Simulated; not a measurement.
## BeGeP₂ (ordering on zincblende): gap against strain (isotropic on every length)

BeGeP₂ as one 4-atom ordering (R3m) on the zincblende lattice, relaxed with r2SCAN in a plane-wave code, then strained (isotropic on every length; changes of length per length, axes as in the cell below) with the atoms relaxed again within the symmetry that is left. Space group R3m (No. 160), trigonal; conventional cell a = 3.676 Å, c = 17.946 Å, 17.50 Å³ an atom. Around Be lie 4 P at 2.17–2.22 Å; around Ge lie 4 P at 2.26–2.36 Å; around P lie 3 Be at 2.17 Å and 1 Ge at 2.26 Å; around P lie 1 Be at 2.22 Å and 3 Ge at 2.36 Å. (Calculated; spin-unpolarised; the phase may be known or hypothetical.)

```yaml
crystal:
  lattice:
    - [1.83805, 1.06120, 5.98184]
    - [-1.83805, 1.06120, 5.98184]
    - [0.00000, -2.12240, 5.98184]
  atoms:
    - { symbol: Be, position: [0.00729, 0.00729, 0.00729] }
    - { symbol: Ge, position: [0.49268, 0.49268, 0.49268] }
    - { symbol: P, position: [0.36649, 0.36649, 0.36649] }
    - { symbol: P, position: [0.88354, 0.88354, 0.88354] }
```

Gaps are the least over each mesh (HSE06 6×6×6 when unstrained) and the special points, which keep their unstrained names.

```csv
strain (%),"gap, HSE06 (eV)","edges, HSE06"
0.0,0.731,Γ → F
+0.5,0.727,Γ → F
+1.0,0.726,Γ → F
+2.0,0.722,Γ → F
+4.0,0.674,Γ
```

With HSE06 the edges change from Γ → F (indirect) to Γ (direct) between +2.0 and +4.0 %.

The runs are scalar-relativistic, without spin-orbit coupling.

Run times: 5 timed runs behind this (HSE06 single point; inputs of 4 atoms) took 1.7 to 7.6 min of wall time each (median 2.2 min), on 2 to 4 threads of Arm Neoverse V1 (where recorded). Some hosts were shared, and the program was a development build.
